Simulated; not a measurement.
**Question.** OsO₂ (rutile, P4_2/mnm) is relaxed with plane-wave PAW PBEsol. What lattice parameters of the conventional cell result?

**Answer.** a = 4.454 Å, c = 3.181 Å.

**Question.** Give the free coordinates with the occupied sites.

**Answer.** In one choice of origin and axes:

```
atom  site  symmetry       x       y       z
----  ----  --------  ------  ------  ------
Os      2a      m.mm  0.0000  0.0000  0.0000
O       4f      m.2m  0.3088  0.3088  0.0000
```

**Question.** Is it a metal or does it have a gap at this level?

**Answer.** No gap at this level.

The workflow started from an entry of the Crystallography Open Database (COD). Its standing as an ambient phase is unchecked. The cell was relaxed with PBEsol under the symmetry of its start; whether a distortion lowers the energy is not shown. The run is not spin-polarised. Spin–orbit coupling is left out wherever it is not named.

Potentials: the later of the program's two PAW sets.
